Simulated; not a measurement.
ZnS with Sb replacing Zn: gradients before and after relaxing the atoms

Start: a supercell of ZnS (space group P6_3mc) built from a COD entry, with all atoms left at the host's positions.

Space group P3m1 (No. 156); a = 7.6454, c = 12.5200 Å, γ = 120.00°.

```
site  Wyckoff  site symmetry       x       y       z
 Zn1       3d            .m.  0.8333  0.6667  0.0000
 Zn3       1b            3m.  0.3333  0.6667  0.0000
 Zn5       3d            .m.  0.8333  0.6667  0.5000
 Zn7       1b            3m.  0.3333  0.6667  0.5000
  Sb       1a            3m.  0.0000  0.0000  0.2500
Zn10       3d            .m.  0.0000  0.5000  0.2500
Zn13       3d            .m.  0.1667  0.8333  0.7500
Zn16       1c            3m.  0.6667  0.3333  0.7500
 S17       3d            .m.  0.8333  0.6667  0.1875
 S19       1b            3m.  0.3333  0.6667  0.1875
 S21       3d            .m.  0.8333  0.6667  0.6875
 S23       1b            3m.  0.3333  0.6667  0.6875
 S25       1a            3m.  0.0000  0.0000  0.4375
 S26       3d            .m.  0.0000  0.5000  0.4375
 S29       3d            .m.  0.1667  0.8333  0.9375
 S32       1c            3m.  0.6667  0.3333  0.9375
```

One atom of each set is listed.

The numbers come from a DFT calculation (PBE, plane waves and PAW, scalar-relativistic, collinear spin, 420 eV cutoff, Γ-centred 3×3×2 k-points, Fermi–Dirac smearing 0.01 eV). Start moments as typed (μB): 1 on each Sb, none on the rest.

The largest force at the start is 3.8 eV/Å. Relaxing the ions at fixed cell moves them by 0.707 Å at most (atom 25, S) and 0.172 Å rms.

| site | moved (Å) | first shell before | first shell after | V_zz before (10²¹ V/m²) | η before |
| --- | --- | --- | --- | --- | --- |
| Zn1 | 0.113 | 4 S at 2.34–2.35 Å | 4 S at 2.31–2.33 Å | 1.23 | 0.32 |
| Zn3 | 0.016 | 4 S at 2.34–2.35 Å | 4 S at 2.34 Å | 0.33 | 0.00 |
| Zn5 | 0.131 | 4 S at 2.34–2.35 Å | 4 S at 2.32–2.34 Å | 0.81 | 0.47 |
| Sb | 0.432 | 4 S at 2.34–2.35 Å | 4 S at 2.62–2.69 Å | 2.20 | 0.00 |
| Zn10 | 0.065 | 4 S at 2.34–2.35 Å | 4 S at 2.32–2.36 Å | 1.20 | 0.45 |
| Zn13 | 0.043 | 4 S at 2.34–2.35 Å | 4 S at 2.34 Å | 0.21 | 0.32 |
| Zn16 | 0.060 | 4 S at 2.34–2.35 Å | 4 S at 2.27–2.30 Å | 0.051 | 0.00 |
| S17 | 0.188 | 3 Zn at 2.34–2.35 Å, 1 Sb at 2.34 Å | 3 Zn at 2.31–2.32 Å, 1 Sb at 2.69 Å | 1.33 | 0.26 |
| S19 | 0.024 | 4 Zn at 2.34–2.35 Å | 4 Zn at 2.34 Å | -0.39 | 0.00 |
| S21 | 0.071 | 4 Zn at 2.34–2.35 Å | 4 Zn at 2.30–2.34 Å | 0.38 | 0.39 |
| S25 | 0.707 | 3 Zn at 2.34 Å, 1 Sb at 2.35 Å | 3 Zn at 2.32 Å, 1 Sb at 2.62 Å | 0.92 | 0.00 |
| S26 | 0.054 | 4 Zn at 2.34–2.35 Å | 4 Zn at 2.34–2.36 Å | -0.46 | 0.39 |
| S29 | 0.051 | 4 Zn at 2.34–2.35 Å | 4 Zn at 2.33–2.34 Å | 0.31 | 0.16 |
| S32 | 0.015 | 4 Zn at 2.34–2.35 Å | 4 Zn at 2.27–2.31 Å | 0.17 | 0.00 |

Question: How do the gradients change?

Answer: 

```
site  V_zz after  η after  change of V_zz
 Zn1        0.93     0.74           -0.30
 Zn3       -0.11     0.00           -0.44
 Zn5       -2.16     0.73               –
  Sb       16.05     0.00          +13.85
Zn10       -1.16     0.69               –
Zn13        0.50     0.90               –
Zn16       -0.99     0.00           -1.04
 S17       -1.14     0.65           -2.47
 S19       0.063     0.00           +0.45
 S21       -1.66     0.11           -2.04
 S25       -4.93     0.00           -5.85
 S26        1.09     0.14               –
 S29       -0.28     0.73           -0.59
 S32       -1.43     0.00           -1.60
```

The largest change of V_zz along a kept axis is on Sb, from 2.20 to 16.05. Small gradients that grow severalfold: S21 (0.38 to -1.66), S32 (0.17 to -1.43). Where |V_zz| stays above 0.1 and the axes keep their order, η moves most on S29, from 0.16 to 0.73. V_zz changes sign on S17 (axis turned by 27°), S25 (same axis), S19 (same axis), S21 (axis turned by 40°), Zn3 (same axis), S29 (same axis), S32 (same axis), Zn16 (same axis) and 1 more site (not all in the table). On Zn10, Zn5, S26, Zn13 the largest principal value lies along another axis in the second run, so the two V_zz can't be compared directly. The table leaves out 2 of the 16 sites, with |V_zz| up to 0.39; their tensors move by 0.25 at most along any direction. The statements above cover all sites. The electronic state changes along with the positions (absolute moment from 0.3 to 1.0 μB), so the changes aren't those of geometry alone. The host's own positions weren't relaxed first, so part of the change far from the defect can be the host's relaxation.

The defect repeats with the cell of 32 atoms, so it feels its images: sites between two images don't show the values beside a lone defect, and zeros or small values of η there can come from the images' arrangement. S and Zn carry a gradient in the pure host already, so the values there aren't the defect's effect alone. The defect cell has no gap above 0.1 eV on its mesh, so the values can hang on the smearing and the k-mesh. Without spin–orbit coupling (the program notes it for Sb) the gradients can shift by some per cent, and by up to a factor of two, as the program warns. With these PAW files V_zz is typically within 2 to 3 % of all-electron values, but misses above 10 % occur on Sb. The run lost most of its start moments on Sb; a state with other moments may lie lower.
Before: The cell keeps the host's lattice, where the PBE pressure is 5 GPa. The neighbours have not yet relaxed around the defect (largest force 3.8 eV/Å), so the values at and beside it are those of a strained start, not of the defect in a real crystal.
After: The relaxation keeps the site symmetry 3m of the start, so the impurity can move only along its axis; a distortion that would localise the partly filled state isn't explored.

Of two timed runs behind this (inputs of 32 atoms), the shorter needed 74 s of wall time and the longer 6.4 min, on 4 threads of Arm Neoverse V2. Launch command: `dft run input.yaml --threads 4 --pin off --max-ram 8192MiB --backend cpu --events-out ev --progress --plain --runs-dir out`. The machines were shared, so the times are rough. The program was a development build.
